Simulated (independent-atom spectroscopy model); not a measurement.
**Electron backscattering and penetration of La₅Sb₃Br**

Material: La₅Sb₃Br, density 6.855 g/cm³ (from a DFT-relaxed cell). Monte Carlo simulation with 6000 electron tracks, free-atom Dirac elastic cross sections and the Joy-Luo stopping power; no straggling, secondaries or channelling.

Beam tilt 30° from the normal.

```tsv
beam (keV)	backscatter coefficient	mean exit energy / beam energy	depth holding 99 % of tracks (nm)	median deposition depth (nm)	radius holding 90 % of exits (nm)
5	0.44	0.74	170	45	87
25	0.47	0.76	2000	570	1100
50	0.46	0.77	6200	1800	3400
```

Run: 3.4 s of CPU time on 1 thread of Intel(R) Xeon(R) Processor @ 2.60GHz (shared host), peak memory 0.87 GiB.
